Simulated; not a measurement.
## Pilling–Bedworth ratios of oxides

Screening note. When a metal or semiconductor film converts to its oxide, the product takes more or less room than the layer it consumed. Under 1 the scale is porous; far over 2 it tends to buckle or spall.

α-quartz SiO2 serves as the reference. A film 2 nm thick converts fully, free to grow only along its normal.

**Data**

Where the numbers come from: volume per atom: r²SCAN, relaxed cell; the element's atomic volume: r²SCAN, the element in its room-temperature structure; ΔH_f: r²SCAN, 0 K, against the elements in the same set-up, no fitted corrections.

Model: volume per host atom = V × atoms per host atom; ratio = product volume per host atom/element's volume; thickness = start × ratio.

```csv
crystal,V (Å³/atom),atoms per host atom,V of the element (Å³/atom),ΔH_f (eV/atom),product volume per host atom (Å³),Pilling–Bedworth ratio,final thickness (nm)
"Li2O2 (P6₃/mmc, hP8)",7.96,2.000,21.02,−1.506,15.920,0.757,1.5
"α-quartz SiO2, reference",12.62,3.000,20.17,−2.994,37.860,1.877,3.8
Li2O (anti-fluorite),7.97,1.500,21.02,−1.966,11.955,0.569,1.1
"SiO2 (I-42d, tI12)",14.91,3.000,20.17,−2.989,44.730,2.218,4.4
```

Not checked to be the ambient phase: Li2O2 (P6₃/mmc, hP8). No claim is made that these are known or stable phases: SiO2 (I-42d, tI12). Spin–orbit coupling is left out unless named. No other phase of the formula is at hand at the same level beside Li2O2 (P6₃/mmc, hP8). ΔH_f counts from the lowest computed solid of each element, oxygen or nitrogen as a molecular crystal: Li (Fm-3m, slightly below the room-temperature bcc structure at this level), O (C2/m, antiferromagnetic), Si (Fd-3m).

**Worked example**

For Li2O2 (P6₃/mmc, hP8), step by step:

product volume per host atom: 7.96 × 2.000 = 15.920 Å³; Pilling–Bedworth ratio: 15.920/21.02 = 0.757; final thickness: 2 × 0.757 = 1.5 nm.

**Result**

By Pilling–Bedworth ratio (lowest first): Li2O (0.569 ± 0.019), Li2O2 (P6₃/mmc, hP8) (0.757 ± 0.025), α-quartz SiO2 (1.877 ± 0.062), SiO2 (I-42d, tI12) (2.218 ± 0.074). The ± follows from allowances picked for this note (volume per atom 1 %, element's atomic volume 1 %, 3 % for the model), carried to first order and added in quadrature; ≈ joins neighbours closer than their two ± added in quadrature.

Under 1: Li2O2 (P6₃/mmc, hP8), Li2O. From 1 to 2: α-quartz SiO2. Over 2: SiO2 (I-42d, tI12).

**Caveats**

Grown layers are often amorphous and less dense than these crystals (thermal SiO2 exceeds the quartz figure). Phases over 50 meV/atom above the lowest one at hand were not drawn (by r²SCAN where it compared them, else by the largest value; a layered or molecular lowest phase counts only with a dispersion term); other phases could lie lower still. The rows are a sample and no shortlist: familiar crystals first, some related and some not, whatever their agreement with measurement; tables with many equal figures were not kept. Limits of the draw: ΔH_f under −0.1 eV/atom, no layered crystals; for ΔH_f, runs without a dispersion term, and no Mn. As a rule kept out of such tables: 4f compounds, open-shell compounds run without a Hubbard term, cells found unstable in the tests at hand, cells close to a higher symmetry, and runs set to a pressure or over 12 % in volume from the crystal's fullest run.
